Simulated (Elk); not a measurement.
The cell is COD entry 2310273, as deposited and not checked against the literature; nothing was relaxed.

A run on DyIn: DFT, AM05, all-electron APW+lo, Dirac cores, scalar-relativistic bands (Elk 11.2.3 with local patches). The input:

```
tasks
  0
  110
  115
  15
  195

xctype
  30

rgkmax
  8.0

gmaxvr
  16.0

lmaxapw
  10

lmaxo
  7

lmaxi
  3

nrmtscf
  2.0

nempty
  8

epspot
  1e-06

epsengy
  1e-05

maxscl
  120

hmaxvr
  6.0

lradstp
  4

swidth
  0.003

reducebf
  0.5

spinpol
  .true.

tforce
  .true.

sppath
  './'

avec
  7.15563694351 0.00000000000 0.00000000000
  0.00000000000 7.15563694351 0.00000000000
  0.00000000000 0.00000000000 7.15563694351

atoms
  2
  'Dy.in'
  1
  0.000000000000 0.000000000000 0.000000000000   0.000 0.000 -0.500
  'In.in'
  1
  0.500000000000 0.500000000000 0.500000000000   0.000 0.000 0.000

ngridk
  8 8 8
```

Sphere radii set in the species files: Dy 2.80, In 2.60 bohr.

Messages:

```
Error(init0): requested spin-polarised run with spin-unpolarised
 exchange-correlation functional
```

Question: Can this result be used?

Answer: No result was made: Error(init0): requested spin-polarised run with spin-unpolarised exchange-correlation functional.

Run time: the Elk run behind this (2 atoms in its input) lasted 0.02 s of wall time on one thread (processor not recorded). Command: `OMP_NUM_THREADS=1 elk`.
